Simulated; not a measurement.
Task: Each is relaxed and computed with an electronic-structure code at the PBEsol level (PAW). Which alone has a direct gap?
A) Al2ZnTe4, I-4 (Al on 2d, Al on 2b, Zn on 2a, Te on 8g)
B) AlAs, zinc blende
C) Al2HgSe4, I-4 (Al on 2d, Al on 2b, Hg on 2a, Se on 8g)
D) BeSe, zinc blende

Result: C, Al2HgSe4, I-4 (Al on 2d, Al on 2b, Hg on 2a, Se on 8g). Al2HgSe4: gap 1.47 eV (direct); Al2ZnTe4: gap 1.56 eV (indirect); AlAs: gap 1.34 eV (indirect); BeSe: gap 2.47 eV (indirect). Standing as an ambient phase not checked: Al2HgSe4, I-4 (Al on 2d, Al on 2b, Hg on 2a, Se on 8g); Al2ZnTe4, I-4 (Al on 2d, Al on 2b, Zn on 2a, Te on 8g). All cells were relaxed under the symmetry of their starts (and spin orders); stability against distortions was not tested throughout. Scalar-relativistic: spin–orbit coupling is off unless named, which matters more the heavier the elements.

Potentials: the later of the program's two PAW sets.
